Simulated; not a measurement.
A relaxed structure of Hf. These are r2SCAN (plane waves to 500 eV, PAW, scalar-relativistic) values and carry that method's errors.

```
CELL_PARAMETERS angstrom
      3.19791     0.00000     0.00000
     -1.59896     2.76947     0.00000
      0.00000     0.00000     5.04735
ATOMIC_POSITIONS crystal
  Hf 0.33333 0.66667 0.75000
  Hf 0.66667 0.33333 0.25000
```

Task: Find the space group and the Wyckoff positions (tolerance 0.01 Å).

Result: Space group P6₃/mmc (No. 194); a = b = 3.198 Å, c = 5.047 Å, α = β = 90.00°, γ = 120.00°

```json
[
 {"atom": "Hf", "site": "2d", "symmetry": "-6m2", "x": "0.6667", "y": "0.3333", "z": "0.2500"}
]
```

This is the hcp (Mg type).

Task: Give the shortest distances between elements (the closest pairs, up to four, under 3.6 Å).

Result: Hf–Hf 3.13 Å.

```json
{
  "volume_per_atom": "22.35 Å³",
  "band_gap": "zero (metallic)",
  "Density of states at the Fermi level": "about 0.57 states/eV/atom (0.05 eV Fermi–Dirac broadening, 17×17×9 k-mesh)"
}
```

No spin polarisation in the result.

The run could not lose the symmetry of its start; a randomly shaken copy of 2 atoms returns to this structure.

All atoms sit on sites fixed by symmetry, so only the cell could relax.
